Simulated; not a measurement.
A: TaP (space group I4_1md), a = b = 3.310 Å, c = 11.272 Å, α = β = γ = 90.00°
B: HfO2 (space group Pnma), a = 5.527 Å, b = 3.294 Å, c = 6.453 Å, α = 90.00°, β = 90.00°, γ = 90.00°
C: LaTaO$_{4}$ (space group Cmc2_1), a = 3.941 Å, b = 14.663 Å, c = 5.603 Å, α = β = γ = 90.00°
D: ZrRh (space group Pnma), a = 6.0551 Å, b = 4.4395 Å, c = 5.2519 Å, α = β = γ = 90.00°
E: PbTe (NiAs type), a = b = 4.467 Å, c = 7.855 Å, α = β = 90.00°, γ = 120.00°

Scan: energy against volume (even scaling of the relaxed cell, atoms relaxed at each volume, symmetry kept). One method and one kind of scan serve all of them; meshes and ranges differ. All were relaxed with their symmetry unable to fall. At this level the bands of PbTe touch or barely overlap. At this level the bands of TaP touch or barely overlap. HfO2 is run without spin polarisation. LaTaO4 is run without spin polarisation. Spin-orbit coupling is left out. TaP is run without spin polarisation. The relaxation of PbTe began in Pnma and ended in this group. This structure of HfO2 comes from the Materials Project and wasn't matched to a measured cell, so whether it has been observed is unchecked; the measured ambient cells at hand have space group No. 14 or 225. This structure of PbTe comes from the Materials Project and wasn't matched to a measured cell, so whether it has been observed is unchecked; the measured ambient cells at hand have space group No. 225. This structure of TaP comes from the Materials Project and wasn't matched to a measured cell, so whether it has been observed is unchecked. ZrRh is run without spin polarisation.

Task: Put the candidates in order of bulk modulus at fixed cell shape (fitted), highest first, for PBEsol (plane waves to 420 eV, PAW, scalar-relativistic).

Result: B (255 GPa), A (221 GPa), D (174 GPa), C (145 GPa), E (43.6 GPa)

(A scan under strain: stresses follow from slopes of the energy per volume, elastic moduli from its curvatures.)
